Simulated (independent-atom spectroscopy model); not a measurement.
Model calculation of the refractive index n = 1 − δ + i β from Henke atomic scattering factors, independent atoms; the tables cover 30 eV to 30 keV.

The intended calculation: Cu₃Te₂, density 7.573 g/cm³, photon energy 5414.7 eV.

Question: This was typed. What does the program do?

```yaml
formula: Cu3Te2
density: 7.573   # g/cm3
photon_energy: 12   # eV
```

Answer: It refuses the input: photon energy outside the tables. The typed 12 eV is below 30 eV. The sound input gives δ = 4.334e-05 and β = 6.977e-06.
